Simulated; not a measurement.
## How far is this Al2Ni from the hull?

The calculation used an electronic-structure code, DFT PBE, scalar-relativistic, plane waves, PAW. Settings: cutoff 420 eV, Γ-centred meshes spaced at most about 0.3 Å⁻¹, and about 0.25 Å⁻¹ or finer for metals (2π included), Gaussian smearing. No spin polarisation.

Formation energies are uncorrected and refer to the elements' standard structures at the same level.

Temperature and zero-point effects are left out.

The competitors are the elements and 7 reference phases of this chemical system (from databases or known types: Al3Ni, Al3Ni2, Al3Ni5, Al4Ni3, AlNi, AlNi2, AlNi3), relaxed at the same level; other known phases may be missing.

The candidate was reached from: Al and Ni ordered on hcp sites.

```cif
data_structure
_symmetry_space_group_name_H-M 'P 1'
_symmetry_Int_Tables_number 1
_cell_length_a 2.7684
_cell_length_b 2.7684
_cell_length_c 12.8715
_cell_angle_alpha 90.000
_cell_angle_beta 90.000
_cell_angle_gamma 120.000
_cell_volume 85.43
loop_
_atom_site_label
_atom_site_type_symbol
_atom_site_fract_x
_atom_site_fract_y
_atom_site_fract_z
_atom_site_occupancy
Al1 Al 0.33333 0.66667 0.71820 1
Al2 Al 0.33333 0.66667 0.09510 1
Al3 Al 0.66667 0.33333 0.90490 1
Al4 Al 0.66667 0.33333 0.28180 1
Ni1 Ni 0.33333 0.66667 0.42399 1
Ni2 Ni 0.66667 0.33333 0.57601 1
```

Problem. Where does it stand against these competitors?

Solution. Not stable. Its formation energy is -0.089 eV/atom. The lowest competing mixture at this composition is this:

| phase | space group | source | share of atoms | ΔE_f (eV/atom) |
| --- | --- | --- | --- | --- |
| Al3Ni2 | P-3m1 (No. 164) | Materials Project | 0.5556 | -0.612 |
| Al3Ni | Pnma (No. 62) | Materials Project | 0.4444 | -0.406 |

The mixture lies at -0.520 eV/atom, and the candidate lies 0.43 eV/atom above it. The candidate matches no cell in the subsets of the Crystallography Open Database and the Materials Project at hand. A phase this far over the hull is unlikely to be made.
